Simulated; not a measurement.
A starting guess for Ba:

```xyz
1
Lattice="-2.5100 2.5100 2.5100 2.5100 -2.5100 2.5100 2.5100 2.5100 -2.5100" Properties=species:S:1:pos:R:3 pbc="T T T"
Ba     0.0000     0.0000     0.0000
```

Task: What pressure does PBEsol in a plane-wave PAW code find here?

Result: -0.7 GPa.

Task: Cell and atoms are relaxed under the start's symmetry. What changes?

Result: The volume shrinks by 8.3 % and the energy changes by -11 meV/atom; space group Im-3m. Structure at the end of this first relaxation, on a coarse k-mesh:
```xyz
1
Lattice="-2.4385 2.4385 2.4385 2.4385 -2.4385 2.4385 2.4385 2.4385 -2.4385" Properties=species:S:1:pos:R:3 pbc="T T T"
Ba     0.0000     0.0000     0.0000
```

The cell was relaxed with PBEsol under the symmetry of its start. Scalar-relativistic: spin–orbit coupling is off unless named, which matters more the heavier the elements.

Potentials: the later of the program's two PAW sets.
